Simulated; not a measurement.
The geometry is COD entry 2310897, unchecked; take it as a test cell.

ThPb₃: DFT, PBEsol, all-electron LAPW, scalar-relativistic.

The relaxation starts from this cell:

```xyz
4
Lattice="4.8550 0.0000 0.0000 0.0000 4.8550 0.0000 0.0000 0.0000 4.8550" Properties=species:S:1:pos:R:3 pbc="T T T"
Th    0.0000    0.0000    0.0000
Pb    0.0000    2.4275    2.4275
Pb    2.4275    0.0000    2.4275
Pb    2.4275    2.4275    0.0000
```

Output:

```
The last accepted step is kept in <dir> (removed where the run ends without a failure and the disk answers)
LAPW: plane waves up to 6.784 Å⁻¹, error target 1.0e-3 eV per atom; small_component_spin mean_spin; Pb in spheres of 1.665 Å, 36 of its electrons in bands, Dirac shells []; Th in spheres of 1.665 Å, 30 of its electrons in bands, Dirac shells []
Engine: dft
Pseudopotentials: kind: all_electron
Pseudopotential: Th, LAPW, valence charge 30, Koelling and Harmon's equation, gaussian nucleus
Pseudopotential: Pb, LAPW, valence charge 36, Koelling and Harmon's equation, gaussian nucleus
Functional definition: PBEsol
  exchange = pbesol_x
  correlation = pbesol_c
Crystal: 4 atoms, lattice volume = 114.437 Å³
Basis set: ecut = 175.36874168010743 eV, 619 PW (Γ), exchange–correlation at level 2
Bands: 83, of which v1, the nominal top of the filled ones, is band 69 counted from 1 (68 counted from 0)
Symmetry: 48 space group operations
Space group: Pm-3m (ITA 221), of the structure as read, at distance tolerance 4.9e-5 Å
k-points: 20 of 343
Non-local potential: Th, projectors of the file, none
Non-local potential: Pb, projectors of the file, none
Initial density: superposition of atomic densities (chi_scale 0.1, normalization cell, long waves kept (reshape's long-wave potential 0.00 eV rms))
Initial wavefunctions: plane waves of lowest kinetic energy (no species holds an atomic orbital)
Functional: x = pbesol(κ = 0.804, μ = 0.12345679012345678), c = pbesol(β = 0.046)
iter 1 solved again at ethr=3.65e-4 eV; its pass at ethr=1.00e-1 eV (dr2=5.04e-1 eV) is discarded
SCF iter   1: F=—  HF=-2422872.172588 eV  |F-HF|=—  |Δ(HF+E_count)|=         —  Δρ=1.10e-2  dr2=5.04e-1  ethr=3.65e-4  ⟨swp⟩=2.1  Hψ=10107  notcnv=0
preconditioner: auto → Kerker (q_TF=auto, 2.815 Å⁻¹)  [metal: Δε(μ)=0.022 eV  Ē_g=14.897 eV  σ=0.050 eV  W_gap=0.11  n_scr=32 (ndim 8)  ℏωp=25.0 eV  f_vac=0.002  D(μ)=3.37/eV (n_scr^D=26)]
SCF iter   2: F=—  HF=-2422871.980570 eV  |F-HF|=—  |Δ(HF+E_count)|=   1.92e-1  Δρ=8.83e-3  dr2=1.83e-1  ethr=3.65e-4  ⟨swp⟩=2.1  Hψ=5362  notcnv=0
SCF iter   3: F=—  HF=-2422871.906304 eV  |F-HF|=—  |Δ(HF+E_count)|=   7.43e-2  Δρ=6.22e-3  dr2=9.18e-2  ethr=1.32e-4  ⟨swp⟩=2.0  Hψ=5109  notcnv=0
SCF iter   4: F=—  HF=-2422871.882415 eV  |F-HF|=—  |Δ(HF+E_count)|=         —  Δρ=2.43e-3  dr2=1.76e-2  ethr=6.65e-5  ⟨swp⟩=2.0  Hψ=4884  notcnv=0
the basis was enlarged: its passes take 255.8 KiB over the memory plan, 1 of 1 planned eigensolver slots
SCF iter   5: F=—  HF=-2422871.879991 eV  |F-HF|=—  |Δ(HF+E_count)|=   2.42e-3  Δρ=9.28e-4  dr2=2.69e-3  ethr=1.27e-5  ⟨swp⟩=2.0  Hψ=5089  notcnv=0
SCF iter   6: F=—  HF=-2422871.878946 eV  |F-HF|=—  |Δ(HF+E_count)|=   1.05e-3  Δρ=4.17e-4  dr2=4.79e-4  ethr=1.95e-6  ⟨swp⟩=2.0  Hψ=5098  notcnv=0
SCF iter   7: F=—  HF=-2422871.878786 eV  |F-HF|=—  |Δ(HF+E_count)|=   1.60e-4  Δρ=2.38e-4  dr2=1.23e-4  ethr=3.47e-7  ⟨swp⟩=2.0  Hψ=5098  notcnv=0
SCF iter   8: F=—  HF=-2422871.878750 eV  |F-HF|=—  |Δ(HF+E_count)|=   3.60e-5  Δρ=1.10e-4  dr2=2.66e-5  ethr=8.89e-8  ⟨swp⟩=2.0  Hψ=5098  notcnv=0
SCF iter   9: F=—  HF=-2422871.878756 eV  |F-HF|=—  |Δ(HF+E_count)|=   5.35e-6  Δρ=5.18e-5  dr2=1.36e-5  ethr=1.93e-8  ⟨swp⟩=2.1  Hψ=5100  notcnv=0
SCF iter  10: F=—  HF=-2422871.878752 eV  |F-HF|=—  |Δ(HF+E_count)|=   3.16e-6  Δρ=2.35e-5  dr2=2.26e-6  ethr=9.85e-9  ⟨swp⟩=2.0  Hψ=5098  notcnv=0
iter 11 solved again at ethr=4.71e-11 eV; its pass at ethr=1.64e-9 eV (dr2=6.50e-8 eV) is discarded
SCF iter  11: F=—  HF=-2422871.878752 eV  |F-HF|=—  |Δ(HF+E_count)|=   2.41e-7  Δρ=6.06e-6  dr2=6.50e-8  ethr=4.71e-11  ⟨swp⟩=2.0  Hψ=8496  notcnv=0
SCF iter  12: F=-2422871.878752 eV  HF=-2422871.878752 eV  |F-HF|=5.31e-8  |Δ(HF+E_count)|=   8.06e-8  Δρ=2.43e-6  dr2=2.55e-8  ethr=4.71e-11  ⟨swp⟩=3.0  Hψ=5133  notcnv=0
SCF 1 converged in 12 iterations: F = -2422871.878752 eV  dr2 = 2.55e-8
relax step   1: F+E_penalty+E_count = -2422871.87875210 eV  Δ(F+E_penalty+E_count) = +0.000e0 eV  max|allowed force component| = 4.684e-31 eV/Å  Δτ_max = 0.0000 Å  P = -0.870 GPa  Ω = 114.437 Å³  (12 SCF iters, accepted)
Crystal: 4 atoms, lattice volume = 111.858 Å³
Basis set: ecut = 178.05475712122862 eV, 619 PW (Γ), exchange–correlation at level 2
Initial density: handed on by an earlier stage of this run
Initial wavefunctions: those handed on with the density
iter 1 solved again at ethr=3.17e-6 eV; its pass at ethr=1.00e-1 eV (dr2=4.38e-3 eV) is discarded
SCF iter   1: F=—  HF=-2422871.882024 eV  |F-HF|=—  |Δ(HF+E_count)|=         —  Δρ=9.68e-4  dr2=4.40e-3  ethr=3.17e-6  ⟨swp⟩=3.1  Hψ=8233  notcnv=0
preconditioner: auto → Kerker (q_TF=auto, 2.825 Å⁻¹)  [metal: Δε(μ)=0.085 eV  Ē_g=15.535 eV  σ=0.050 eV  W_gap=0.35  n_scr=32 (ndim 8)  ℏωp=25.3 eV  f_vac=0.006  D(μ)=3.11/eV (n_scr^D=18)]
SCF iter   2: F=—  HF=-2422871.880939 eV  |F-HF|=—  |Δ(HF+E_count)|=   1.08e-3  Δρ=3.26e-4  dr2=5.45e-4  ethr=3.17e-6  ⟨swp⟩=2.0  Hψ=5098  notcnv=0
SCF iter   3: F=—  HF=-2422871.880894 eV  |F-HF|=—  |Δ(HF+E_count)|=   4.57e-5  Δρ=3.64e-4  dr2=6.73e-4  ethr=3.95e-7  ⟨swp⟩=2.0  Hψ=5098  notcnv=0
iter 4 solved again at ethr=3.48e-8 eV; its pass at ethr=3.95e-7 eV (dr2=4.80e-5 eV) is discarded
SCF iter   4: F=—  HF=-2422871.880766 eV  |F-HF|=—  |Δ(HF+E_count)|=   1.27e-4  Δρ=1.04e-4  dr2=4.80e-5  ethr=3.48e-8  ⟨swp⟩=2.0  Hψ=8494  notcnv=0
SCF iter   5: F=—  HF=-2422871.880764 eV  |F-HF|=—  |Δ(HF+E_count)|=   2.08e-6  Δρ=3.21e-5  dr2=1.01e-6  ethr=3.48e-8  ⟨swp⟩=2.0  Hψ=5098  notcnv=0
SCF iter   6: F=—  HF=-2422871.880762 eV  |F-HF|=—  |Δ(HF+E_count)|=   2.46e-6  Δρ=1.95e-5  dr2=5.42e-7  ethr=7.29e-10  ⟨swp⟩=2.0  Hψ=5098  notcnv=0
SCF iter   7: F=—  HF=-2422871.880762 eV  |F-HF|=—  |Δ(HF+E_count)|=   7.92e-8  Δρ=1.19e-5  dr2=3.36e-7  ethr=3.92e-10  ⟨swp⟩=2.0  Hψ=5098  notcnv=0
SCF iter   8: F=-2422871.880762 eV  HF=-2422871.880762 eV  |F-HF|=7.92e-9  |Δ(HF+E_count)|=   3.54e-8  Δρ=2.35e-6  dr2=1.01e-8  ethr=2.44e-10  ⟨swp⟩=2.0  Hψ=5098  notcnv=0
SCF 2 converged in 8 iterations: F = -2422871.880762 eV  dr2 = 1.01e-8
relax step   2: F+E_penalty+E_count = -2422871.88076168 eV  Δ(F+E_penalty+E_count) = -2.010e-3 eV  max|allowed force component| = 4.602e-31 eV/Å  Δτ_max = 0.0000 Å  P = +0.653 GPa  Ω = 111.858 Å³  (8 SCF iters, accepted)
Crystal: 4 atoms, lattice volume = 112.950 Å³
Basis set: ecut = 176.90491725572653 eV, 619 PW (Γ), exchange–correlation at level 2
iter 1 solved again at ethr=5.68e-7 eV; its pass at ethr=1.00e-1 eV (dr2=7.84e-4 eV) is discarded
SCF iter   1: F=—  HF=-2422871.883143 eV  |F-HF|=—  |Δ(HF+E_count)|=         —  Δρ=4.09e-4  dr2=8.00e-4  ethr=5.68e-7  ⟨swp⟩=4.0  Hψ=8291  notcnv=0
preconditioner: auto → Kerker (q_TF=auto, 2.821 Å⁻¹)  [metal: Δε(μ)=0.071 eV  Ē_g=15.523 eV  σ=0.050 eV  W_gap=0.32  n_scr=32 (ndim 8)  ℏωp=25.2 eV  f_vac=0.006  D(μ)=3.08/eV (n_scr^D=18)]
SCF iter   2: F=—  HF=-2422871.882946 eV  |F-HF|=—  |Δ(HF+E_count)|=   1.97e-4  Δρ=1.41e-4  dr2=1.04e-4  ethr=5.68e-7  ⟨swp⟩=2.0  Hψ=5098  notcnv=0
SCF iter   3: F=—  HF=-2422871.882938 eV  |F-HF|=—  |Δ(HF+E_count)|=   8.63e-6  Δρ=1.55e-4  dr2=1.23e-4  ethr=7.52e-8  ⟨swp⟩=2.0  Hψ=5098  notcnv=0
iter 4 solved again at ethr=5.74e-9 eV; its pass at ethr=7.52e-8 eV (dr2=7.92e-6 eV) is discarded
SCF iter   4: F=—  HF=-2422871.882914 eV  |F-HF|=—  |Δ(HF+E_count)|=   2.32e-5  Δρ=4.23e-5  dr2=7.92e-6  ethr=5.74e-9  ⟨swp⟩=2.0  Hψ=8496  notcnv=0
SCF iter   5: F=—  HF=-2422871.882914 eV  |F-HF|=—  |Δ(HF+E_count)|=   5.37e-7  Δρ=1.32e-5  dr2=1.73e-7  ethr=5.74e-9  ⟨swp⟩=2.0  Hψ=5098  notcnv=0
SCF iter   6: F=—  HF=-2422871.882913 eV  |F-HF|=—  |Δ(HF+E_count)|=   5.15e-7  Δρ=8.41e-6  dr2=1.06e-7  ethr=1.26e-10  ⟨swp⟩=2.0  Hψ=5098  notcnv=0
SCF iter   7: F=-2422871.882913 eV  HF=-2422871.882913 eV  |F-HF|=3.21e-8  |Δ(HF+E_count)|=   7.45e-9  Δρ=5.11e-6  dr2=6.19e-8  ethr=7.67e-11  ⟨swp⟩=2.0  Hψ=5098  notcnv=0
SCF 3 converged in 7 iterations: F = -2422871.882913 eV  dr2 = 6.19e-8
relax step   3: F+E_penalty+E_count = -2422871.88291330 eV  Δ(F+E_penalty+E_count) = -2.152e-3 eV  max|allowed force component| = 1.640e-31 eV/Å  Δτ_max = 0.0000 Å  P = -0.016 GPa  Ω = 112.950 Å³  (7 SCF iters, accepted)
iter 1 solved again at ethr=7.81e-11 eV; its pass at ethr=1.00e-1 eV (dr2=1.08e-7 eV) is discarded
SCF iter   1: F=—  HF=-2422871.882914 eV  |F-HF|=—  |Δ(HF+E_count)|=         —  Δρ=2.79e-6  dr2=2.08e-8  ethr=7.81e-11  ⟨swp⟩=6.0  Hψ=11311  notcnv=0  reapply=3
preconditioner: auto → Kerker (q_TF=auto, 2.821 Å⁻¹)  [metal: Δε(μ)=0.070 eV  Ē_g=15.508 eV  σ=0.050 eV  W_gap=0.31  n_scr=32 (ndim 8)  ℏωp=25.2 eV  f_vac=0.006  D(μ)=3.10/eV (n_scr^D=18)]
SCF iter   2: F=-2422871.882914 eV  HF=-2422871.882914 eV  |F-HF|=0.00e0  |Δ(HF+E_count)|=   1.64e-7  Δρ=1.62e-6  dr2=3.21e-9  ethr=1.50e-11  ⟨swp⟩=2.1  Hψ=5101  notcnv=0
SCF 4 converged in 2 iterations: F = -2422871.882914 eV  dr2 = 3.21e-9
relax step   4: F+E_penalty+E_count = -2422871.88291379 eV  Δ(F+E_penalty+E_count) = -4.852e-7 eV  max|allowed force component| = 2.550e-31 eV/Å  Δτ_max = 0.0000 Å  P = -0.016 GPa  Ω = 112.950 Å³  stress off target by 1.61e-2 GPa  SCF on the basis re-selected at this cell (its energy is not comparable with the rows above)  (2 SCF iters)
basis re-selected at this cell: Δ(F+E_penalty+E_count) = -4.852e-7 eV, ΔP = -0.000 GPa vs the last step (what re-selecting the basis moved, after the strain that the cell walked since its last selection, with what the two solves' SCF thresholds leave and, on support functions, any second-order correction that the steps lacked; it is no measure of the basis error at this ecutwfc). This SCF's stress stands 1.61e-2 GPa from its target on what of the cell is left free (relax.cell.stress_tol is 5.00e-2 GPa) and its largest allowed force component is 2.55e-31 eV/Å (relax.f_tol is 5.00e-3 eV/Å): within both
SCF converged after 2 iterations
Free energy (F): -2422871.882914 eV
Harris-Foulkes:  -2422871.882914 eV  (|F-HF|=0.00e0)
Internal energy: -2422871.856574 eV  (E = F + TS)
E sigma→0 (E₀):  -2422871.869744 eV
Entropy (-TS):   -0.026340 eV (-6.585 meV/atom)
Fermi energy:    18.967862 eV
--- Per-component energies (eV) ---
  E_band       = -8356.282178
  E_kinetic    = 2822772.149039
  E_xc         = -43545.627920
  E_electrostatic = -5202098.377693  (all electrons and nuclei)
  E_smearing   = -0.026340  (= −TS)
  E_closure    = 0.000000  (closes the sum)
  E_atoms      = -2422850.972116  (free atoms, spherical and without spin; not in F)
  Σ components = -2422871.882914   (vs F -2422871.882914, Δ=0.00e0)
  Basis errors (estimates in eV, not in F): energy 2.2e-4 per atom: plane waves 1.9e-4 (1.0e-4 summed), levels above the bands 3.0e-36, relativity 2.5e-8, radial functions 2.5e-5, core shells 3.9e-8; eigenvalues (radial functions only) 7.7e-7; not estimated: angular momenta, meshes, grids; target (lapw.basis_error) 1.0e-3; muffin-tin radii Pb 1.658 Å, Th 1.658 Å
--- Forces (eV/Å), atoms counted from 1 ---
  atom   1  Th    -0.00000000     0.00000000    -0.00000000
  atom   2  Pb     0.00000000     0.00000000    -0.00000000
  atom   3  Pb     0.00000000    -0.00000000     0.00000000
  atom   4  Pb    -0.00000000    -0.00000000     0.00000000
  max |Σ_I F_I| component: 1.81e-31 eV/Å
--- Stress (GPa, compression-positive) ---
       -0.016100       0.000000      -0.000000
        0.000000      -0.016100       0.000000
       -0.000000       0.000000      -0.016100
  P = ⅓ Tr σ = -0.0161 GPa (-0.161 kbar)
--- Relaxed structure (3 steps of the walk, 3 accepted, 1 SCFs on fresh bases) ---
  F+E_penalty+E_count = -2422871.88291379 eV   max|allowed force component| = 2.550e-31 eV/Å   (the final SCF, on the basis selected at the relaxed cell)
  cell:  # Å, volume = 112.9500 Å³
    - [4.833874544248143, 2.527783052008247e-34, 6.419766481290787e-35]
    - [2.527783052008247e-34, 4.833874544248143, 0.0]
    - [6.419766481290787e-35, 0.0, 4.833874544248143]
  atoms:
    - { symbol: Th, position: [-4.132187487960527e-36, 1.8723974554827066e-37, 1.2396562463874818e-36] }
    - { symbol: Pb, position: [-8.264374975911388e-37, 0.5, 0.5] }
    - { symbol: Pb, position: [0.5, 1.530200679134178e-36, 0.5] }
    - { symbol: Pb, position: [0.5, 0.5, 1.2396562463872007e-36] }
```

The run behind this (4 atoms in its input) took 93 s of wall time on one thread of Arm Neoverse V2. Command: `dft run input.yaml --threads 1 --pin off --max-ram 3072MiB --backend cpu --events-out ev --progress --plain --runs-dir out`. The host was shared, and the program was a development build.
